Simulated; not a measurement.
**TlCrI₆ and its competing phases**

Level of theory: DFT PBE, scalar-relativistic, plane waves, PAW. Settings: cutoff 420 eV, Γ-centred meshes spaced at most about 0.3 Å⁻¹, and about 0.25 Å⁻¹ or finer for metals (2π included), Gaussian smearing. Spin is collinear in cells that carry moments; the others ran without spin or lost their moments.

The zero of energy is the elements' standard structures at the same level; no fitted shifts are applied.

Temperature and zero-point effects are left out. No dispersion correction is applied, so the spacing and binding between layers, chains or molecules are poorly described (CrI3 P3_112). These runs have no spin–orbit coupling, which can matter for I and Tl. No Hubbard U is applied to the 3d shell of Cr. The reference form of I is held partly by dispersion forces, which this level lacks. Another magnetic order may lie lower.

The competitors are the elements and 5 reference phases of this chemical system (from databases or known types: CrI2, CrI3, Tl4CrI6, TlI, TlI3), relaxed at the same level; other known phases may be missing.

The candidate was reached from: random cell.

```yaml
crystal:
  lattice:
    - [8.89836, 0.00000, 0.00000]
    - [0.00000, 8.89836, 0.00000]
    - [0.00000, 0.00000, 8.89836]
  atoms:
    - { symbol: Tl, position: [0.00000, 0.00000, 0.00000] }
    - { symbol: Cr, position: [0.50000, 0.50000, 0.50000] }
    - { symbol: I, position: [0.80247, 0.50000, 0.50000] }
    - { symbol: I, position: [0.19753, 0.50000, 0.50000] }
    - { symbol: I, position: [0.50000, 0.80247, 0.50000] }
    - { symbol: I, position: [0.50000, 0.19753, 0.50000] }
    - { symbol: I, position: [0.50000, 0.50000, 0.80247] }
    - { symbol: I, position: [0.50000, 0.50000, 0.19753] }
```

Question: Into what would it decompose?

Answer: Its formation energy is 0.039 eV/atom. The lowest competing mixture at this composition is this:

```tsv
phase	space group	source	share of atoms	ΔE_f (eV/atom)
CrI3	P3_112 (No. 151)	Materials Project	0.5000	-0.437
TlI3	Pnma (No. 62)	Materials Project	0.5000	-0.344
```

The mixture lies at -0.390 eV/atom, and the candidate lies 0.43 eV/atom above it. The candidate matches no cell in the subsets of the Crystallography Open Database and the Materials Project at hand. The margin is far too high for a likely synthesis. It carries parallel moments up to 2.7 μB, with smaller opposite ones on I.
